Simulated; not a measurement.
H4BrN:
```
H4BrN
1.0
    4.00135     0.00000     0.00000
    0.00000     4.00135     0.00000
    0.00000     0.00000     4.00135
H Br N
4 1 1
Direct
  0.14877   0.14877   0.85123
  0.14877   0.85123   0.14877
  0.85123   0.85123   0.85123
  0.85123   0.14877   0.14877
  0.50000   0.50000   0.50000
  0.00000   0.00000   0.00000
```

Relaxed with r²SCAN+D4.

Q: Give charges and volumes of the independent atoms from Bader basins, r²SCAN+D4 in a plane-wave PAW code.

A: 

| atom | Bader charge (e) | Bader volume (Å³) |
|---|---|---|
| H1 | +0.48 | 3.0 |
| Br5 | -0.76 | 37.2 |
| N6 | -1.16 | 14.9 |

Space group P-43m. The workflow started from a Materials Project entry (that database holds measured and hypothetical structures alike); the Crystallography Open Database files this formula in space group No. 215, but the cells were not matched. Its standing as an ambient phase is unchecked. The cell was relaxed with r²SCAN+D4 under the symmetry of its start; phonons on a q-mesh show no instability.

Potentials: the later of the program's two PAW sets.
